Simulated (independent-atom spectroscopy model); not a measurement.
**Ion backscattering of SmB₃O₆**

Material: SmB₃O₆, density 4.679 g/cm³ (from a DFT-relaxed cell). Calculated for a thin film: kinematic factor at the mean atomic weight, Rutherford cross section in the laboratory frame with L'Ecuyer screening, area = atoms × cross section. Energy loss, isotope splitting and nuclear resonances are left out, resolution is ideal, and atoms about as light as the ion give no peak.

Conditions: 1.5 MeV ⁴He ions, scattering angle 170°.

```
energy (keV)  assignment  relative intensity  kinematic factor  cross section (b/sr)
         320           B                 1.5            0.2136                0.0437
         544           O                 8.9            0.3625                 0.132
        1350          Sm               100.0            0.8997                  8.83
```

Task: How do the shares of the listed intensity compare with the atomic fractions?

Result: Sm: 90.6 % of the intensity, 10.0 % of the atoms; O: 8.1 % of the intensity, 60.0 % of the atoms; B: 1.3 % of the intensity, 30.0 % of the atoms. The Rutherford cross section grows roughly as Z².
